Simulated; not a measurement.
## From formation energies to a reaction energy: LiCaCl2

Theory: DFT PBE, scalar-relativistic, plane waves, PAW. Settings: cutoff 420 eV, Γ-centred meshes spaced at most about 0.3 Å⁻¹, and about 0.25 Å⁻¹ or finer for metals (2π included), Gaussian smearing. No spin polarisation.

Energies over the elements count from the elements' standard structures at the same level (Cl₂ as a molecule), with no fitted energy shifts.

All energies are static (0 K, no zero-point motion). A magnetic state wasn't ruled out in cells without spin, among them LiCaCl2 C222_1.

A trial structure of LiCaCl2 (reached from: 3-, 6-connected net, guests in its cages; relaxed: space group C222_1 (No. 20), a = 6.631 Å, b = 7.034 Å, c = 8.087 Å) has a formation energy of -1.553 eV/atom. At its composition the lowest mixture among the elements and 5 reference phases computed alike (others may be missing) consists of these:

| phase | source | ΔE_f (eV/atom) |
| --- | --- | --- |
| Ca (solid) | element | 0.000 |
| CaCl2 (Pnnm) | COD | -2.449 |
| LiCl (P6_3mc) | Materials Project | -1.878 |

Task: Write the balanced decomposition and find its energy per atom, per formula unit and per mole of formula units.

Result: Balancing Li, Ca and Cl gives 2 LiCaCl2 → Ca + CaCl2 + 2 LiCl. The left side holds 8 atoms, and the products take 1/8 (Ca), 3/8 (CaCl2) and 4/8 (LiCl) of them. The mixture therefore lies at 1/8 × (0.000) + 3/8 × (-2.449) + 4/8 × (-1.878) = -1.857 eV/atom. The reaction energy is -1.857 − (-1.553) = -0.304 eV/atom. Times 4 atoms that is -1.216 eV per LiCaCl2, and times 96.485 it is -117 kJ per mole of LiCaCl2. Decomposition is downhill, so the trial structure is unstable against this mixture.
